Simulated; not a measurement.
A geometry of ScF3 away from equilibrium: the start of the relaxation of a randomly generated symmetric cell of ScF3 (space group No. 75). Computed with PBEsol (plane waves to 420 eV, PAW, scalar-relativistic). Γ-centred k-mesh 6×6×3 on the run's cell (coarser than for final values), Fermi–Dirac smearing 0.05 eV.

```xyz
8
Lattice="4.1672 0.0000 0.0000 0.0000 4.1672 0.0000 0.0000 0.0000 8.7631" Properties=species:S:1:pos:R:3:forces:R:3 pbc="T T T" free_energy=-9007.291 pressure_GPa=-1.4
F      1.3950     3.7716     5.3882   -0.4873   -0.6611   -0.7987
F      2.7723     0.3956     5.3882    0.4873    0.6611   -0.7987
F      0.3956     1.3950     5.3882    0.6611   -0.4873   -0.7987
F      3.7716     2.7723     5.3882   -0.6611    0.4873   -0.7987
F      0.0000     2.0836     8.2498    0.0000    0.0000    1.4834
F      2.0836     0.0000     8.2498    0.0000    0.0000    1.4834
Sc     0.0000     2.0836     2.7159    0.0000    0.0000    0.1142
Sc     2.0836     0.0000     2.7159    0.0000    0.0000    0.1142
```

Positions in Å, forces in eV/Å, free energy of the cell in eV (comparable only within this code, potentials and settings). Largest force: 1.48 eV/Å, on F5, F6 (atoms numbered as listed); the geometry lies 4.14 eV/atom above the end of its relaxation.

No spin polarisation in the result.

The run could not lose the symmetry of its start.
